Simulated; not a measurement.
# Property card for AlGa₃As₄

AlGa$_{3}$As$_{4}$:
```
CELL_PARAMETERS angstrom
      4.00757     0.00000     0.00000
      0.00000     4.00757     0.00000
      0.00000     0.00000    11.31147
ATOMIC_POSITIONS crystal
  Ga 0.00000 0.00000 0.75040
  As 0.50000 0.00000 0.87524
  Ga 0.50000 0.50000 0.00000
  As 0.00000 0.50000 0.12476
  Ga 0.00000 0.00000 0.24960
  As 0.50000 0.00000 0.37487
  Al 0.50000 0.50000 0.50000
  As 0.00000 0.50000 0.62513
```

Space group P-4m2 (No. 115); conventional cell a = b = 4.008 Å, c = 11.311 Å, α = β = γ = 90.00°.

Method: DFT-PBEsol with PAW potentials. Structure relaxed to zero pressure with the same functional. Other levels are named where they apply.

### Cell and energy

```
Item                                                          Result
-----------------------------------------------------  -------------
Volume per atom                                             22.71 Å³
Density                                                   4.90 g/cm³
Formation energy from the elements (no fitted shifts)  -0.34 eV/atom
```

### Electronic structure

```
Property                                                                             Result
------------------------------------------------  -----------------------------------------
Band gap                                                                   0.74 eV (direct)
Valence-band maximum                                                                   at Γ
Conduction-band minimum                                                                at Γ
Electron effective mass                           0.046, 0.046, 0.050 mₑ (principal values)
Electron effective mass with spin–orbit coupling  0.044, 0.044, 0.048 mₑ (principal values)
Hole effective mass, band 1 of 2 at the edge                 2.8 along x, 0.38 along z (mₑ)
Hole effective mass, band 2 of 2 at the edge               0.042 along x, 0.38 along z (mₑ)
Hole effective mass with spin–orbit coupling               0.087 along x, 0.36 along z (mₑ)
Gap with spin–orbit coupling                                                        0.63 eV
```

### Mechanics

```
Quantity                                                                                                                    Value
-----------------------------------------------------------  --------------------------------------------------------------------
Bulk modulus (Birch–Murnaghan fit)                                                                                       69.9 GPa
Pressure derivative B′                                                                                                        4.5
Elastic constants (relaxed ions, GPa)                        C11 = 134, C12 = 25.6, C13 = 50.6, C33 = 109, C44 = 53.8, C66 = 29.4
Mechanical stability                                                                       stable (all eigenvalues of C positive)
Hill bulk and shear moduli                                                                                      70.1 and 42.2 GPa
Young's modulus                                                                                                           105 GPa
Poisson's ratio                                                                                                              0.25
Debye temperature from the elastic constants                                                                                343 K
Piezoelectric stress constants (proper, relaxed ions, C/m²)                                   e15 = e31 = -0.19, e24 = e32 = 0.19
```

### Dielectric response

```
Property                                                                                            Result
--------------------------------------------------------  ------------------------------------------------
Electronic dielectric constant ε∞ (DFPT)                                         12.7 (xx = yy), 12.6 (zz)
Static dielectric constant ε0 (ions relaxed, cell fixed)                         14.7 (xx = yy), 14.6 (zz)
Born charges (a third of the trace)                       Ga +2.06 to +2.17, As -2.21 to -2.03, Al +2.08 e
```

### Phonons

```
Item                                                                 Value
--------------------------------------------------  ----------------------
Highest zone-centre frequency (without LO–TO term)                376 cm⁻¹
Zone-centre stability                               no imaginary mode at Γ
```

The start of the workflow was typed in or built on a structure type; neither database checked (COD, Materials Project) lists it. Its standing as an ambient phase is unchecked. The PBEsol relaxation kept the symmetry of its start. Signs of piezoelectric constants follow the polarity of the cell as given. The references are the lowest solids computed at this level, not always the standard phases. Spin–orbit coupling is left out wherever it is not named.

Potentials: the earlier of the program's two PAW sets. The files were generated under PBE; for other functionals the program regenerates the frozen cores, and for LDA and PBEsol the local potential too.
